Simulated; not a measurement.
Input:

Input:
```yaml
crystal:
  lattice:
    - [3.1259402034, 0.0, 0.0]
    - [-1.5629701017, 2.7071436269, 0.0]
    - [0.0, 0.0, 3.484066252]
  atoms:
    - { symbol: Sc, position: [0.0, 0.0, 0.0] }
    - { symbol: B, position: [0.6666666667, 0.3333333333, 0.5] }
    - { symbol: B, position: [0.3333333333, 0.6666666667, 0.5] }
kpoints:
  mp_grid: { grid: [15, 15, 12] }
  band_path:
    path:
      - [[0.0, 0.0, 0.0], [0.5, 0.0, 0.0], [0.3333333333, 0.3333333333, 0.0], [0.0, 0.0, 0.0], [0.0, 0.0, 0.5], [0.5, 0.0, 0.5], [0.3333333333, 0.3333333333, 0.5], [0.0, 0.0, 0.5]]  # Γ-M-K-Γ-A-L-H-A
      - [[0.5, 0.0, 0.5], [0.5, 0.0, 0.0]]  # L-M
      - [[0.3333333333, 0.3333333333, 0.5], [0.3333333333, 0.3333333333, 0.0]]  # H-K
    npoints: 12
basis: { xc_grid: 2 }
hamiltonian:
  xc: pbesol
  pseudopotentials: { kind: paw }
scf:
  n_extra_bands: 8
  convergence: { dr2_threshold: 0.0000000001 }
  occupations: { method: gaussian, width: 0.05 }
checkpoint: { write: metal.run }
output:
  forces: true
  stress: true
  eigenvalues: true
  cutoff_correction: 700 eV
  dos:
    e_range: [-15.0, 12.0]
    de: 0.05
    nscf_kmesh: { grid: [23, 23, 18] }
    projected: { site_lists: { cell: [B, Sc] } }
```

Output (shortened):

```
Pseudopotential: Sc, paw, valence charge 11
Pseudopotential: B, paw, valence charge 3
Functional definition: PBEsol
Crystal: 3 atoms, lattice volume = 29.483 Å³
Basis set: ecut = 420 eV, 563 PW (Γ), exchange–correlation on 48×48×48 points (8 copies of the dense FFT grid, shifted against one another)
Bands: 17, of which v1, the nominal top of the filled ones, is band 9 counted from 1 (8 counted from 0)
Symmetry: 24 space group operations
Space group: P6/mmm (ITA 191), of the structure as read, at distance tolerance 3.1e-5 Å
k-points: 189 of 2700
SCF iter   1: F=—  HF=-2419.390328 eV  |F-HF|=—  |Δ(HF+E_count)|=         —  Δρ=3.80e-3  dr2=3.47e-3  ethr=1.77e-3  ⟨swp⟩=5.0  Hψ=14372  notcnv=0
preconditioner: auto → none
SCF iter   2: F=—  HF=-2419.389043 eV  |F-HF|=—  |Δ(HF+E_count)|=   1.29e-3  Δρ=2.10e-3  dr2=1.28e-3  ethr=2.04e-5  ⟨swp⟩=2.1  Hψ=5495  notcnv=0  defer=172
SCF iter   3: F=—  HF=-2419.388604 eV  |F-HF|=—  |Δ(HF+E_count)|=   4.39e-4  Δρ=2.43e-4  dr2=2.74e-5  ethr=7.53e-6  ⟨swp⟩=3.0  Hψ=4361  notcnv=0  defer=172
SCF iter   4: F=—  HF=-2419.388582 eV  |F-HF|=—  |Δ(HF+E_count)|=   2.27e-5  Δρ=4.61e-5  dr2=6.78e-7  ethr=1.61e-7  ⟨swp⟩=1.9  Hψ=3155  notcnv=0  defer=172
SCF iter   5: F=—  HF=-2419.388582 eV  |F-HF|=—  |Δ(HF+E_count)|=   1.28e-7  Δρ=7.94e-6  dr2=3.20e-8  ethr=3.99e-9  ⟨swp⟩=2.0  Hψ=4075  notcnv=0  defer=172
SCF iter   6: F=—  HF=-2419.388582 eV  |F-HF|=—  |Δ(HF+E_count)|=   1.17e-8  Δρ=7.64e-7  dr2=8.45e-11  ethr=1.00e-12  ⟨swp⟩=6.1  Hψ=14500  notcnv=0
SCF iter   7: F=-2419.388582 eV  HF=-2419.388582 eV  |F-HF|=4.55e-13  |Δ(HF+E_count)|=  2.55e-11  Δρ=6.83e-8  dr2=4.32e-13  ethr=1.00e-12  ⟨swp⟩=3.1  Hψ=7195  notcnv=0
SCF 1 converged in 7 iterations: F = -2419.388582 eV  dr2 = 4.32e-13
NSCF: frozen V_eff on 111 k-points
NSCF: frozen V_eff on 560 k-points
SCF converged after 7 iterations
Free energy (F): -2419.388582 eV
Harris-Foulkes:  -2419.388582 eV  (|F-HF|=4.55e-13)
Internal energy: -2419.387336 eV  (E = F + TS)
E sigma→0 (E₀):  -2419.387959 eV
Entropy (-TS):   -0.001246 eV (-0.415 meV/atom)
Estimated correction to a cutoff of 700 eV: -0.003746 eV
Fermi energy:    12.279077 eV
--- Per-component energies (eV) ---
  E_band       = -86.046244
  E_kinetic    = 363.032690
  E_local      = -725.498905  (includes V_loc(G=0)·N_el)
  E_nonlocal   = 105.073609
  E_hartree    = 250.502072
  E_xc         = -170.149177
  E_vxc        = -208.566574  (∫ρ·V_xc dr)
  E_paw        = -1082.822196  (= ΣΔE_a)
  E_vpaw       = -121.091221  (= ΣTr[D̂ρ^β])
  E_aug_tail   = 0.000001  (compensation charges beyond the density's cutoff)
  E_ewald      = -1159.683876
  E_core_change = 0.158447  (= ΣΔE_core)
  E_smearing   = -0.001246  (= −TS)
  E_closure    = 0.000000  (closes the sum)
  Σ components = -2419.388582   (vs F -2419.388582, Δ=0.00e0)
  [band-id]    e_kinetic+e_local+e_nonlocal+2·e_hartree+e_vxc+e_vpaw+e_augmentation_tail = -86.046257   (vs E_band -86.046244, Δ=-1.27e-5)
--- Forces (eV/Å), atoms counted from 1 ---
  atom   1  Sc     0.00000000     0.00000000     0.00000000
  atom   2  B      0.00000000     0.00000000     0.00000000
  atom   3  B      0.00000000     0.00000000     0.00000000
  max |Σ_I F_I| component: 1.85e-17 eV/Å
--- Stress (GPa, compression-positive) ---
        0.020958       0.000000       0.000000
        0.000000       0.020958       0.000000
        0.000000       0.000000       0.001202
  P = ⅓ Tr σ = 0.0144 GPa (0.144 kbar)
--- Band table (eV; the first three rows and the last of 189) ---
  k-point 0: bands = ["-35.6465", "-14.4848", "-14.1473", "-14.1473", "0.6160", "10.7666", "11.3732", "11.3732", "11.8226", "16.4839", "16.4839", "17.2981", "17.2981", "18.9022", "18.9022", "19.3875", "21.7550"]
  k-point 1: bands = ["-35.6456", "-14.4994", "-14.1464", "-14.1464", "0.6978", "10.1217", "11.4326", "11.4326", "12.4256", "16.1828", "16.1828", "17.1509", "17.1509", "19.3142", "19.3142", "19.3884", "21.8129"]
  k-point 2: bands = ["-35.6432", "-14.5391", "-14.1437", "-14.1437", "0.9331", "9.1342", "11.6077", "11.6077", "13.3006", "15.6092", "15.6092", "16.7462", "16.7462", "19.3910", "20.2084", "20.2084", "21.7464"]
  k-point 188: bands = ["-35.5476", "-14.5357", "-14.5020", "-14.5020", "5.1880", "5.1880", "8.0682", "10.7488", "10.7488", "16.9536", "18.3482", "18.3482", "18.7455", "18.7455", "20.1065", "23.5064", "23.5064"]
```

Cost: around 10 core-seconds (rough) on shared cores.

The first step of the workflow began from a Materials Project structure, measured or hypothetical; the Crystallography Open Database files this formula in space group No. 191, but the cells were not matched. Whether it is the stable phase at ambient conditions was not checked. The cell was relaxed with PBEsol under the symmetry of its start; phonons on a q-mesh show no instability. The run is not spin-polarised.

Potentials: the later of the program's two PAW sets.

The program is a plane-wave DFT code.
